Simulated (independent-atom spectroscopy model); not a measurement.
**Ion backscattering of NaLiFe₂Si₄O₁₂**

Material: NaLiFe₂Si₄O₁₂, density 3.36 g/cm³ (from a DFT-relaxed cell). Simulated ion backscattering from a thin film (Rutherford cross sections with L'Ecuyer screening, mean atomic weights, no energy loss or resonances); ideal resolution, and atoms about as light as the ion give no peak.

Conditions: 2.3 MeV ⁴He ions, scattering angle 170°.

| energy (keV) | assignment | relative intensity | kinematic factor | cross section (b/sr) |
| --- | --- | --- | --- | --- |
| 169 | Li | 0.30 | 0.0733 | 0.00403 |
| 834 | O | 50.7 | 0.3625 | 0.0560 |
| 1144 | Na | 8.5 | 0.4974 | 0.113 |
| 1301 | Si | 56.4 | 0.5657 | 0.187 |
| 1730 | Fe | 100.0 | 0.7520 | 0.663 |

Q: How do the shares of the listed intensity compare with the atomic fractions?

A: Fe: 46.3 % of the intensity, 10.0 % of the atoms; Si: 26.1 % of the intensity, 20.0 % of the atoms; O: 23.5 % of the intensity, 60.0 % of the atoms; Na: 4.0 % of the intensity, 5.0 % of the atoms; Li: 0.1 % of the intensity, 5.0 % of the atoms. The Rutherford cross section grows roughly as Z².
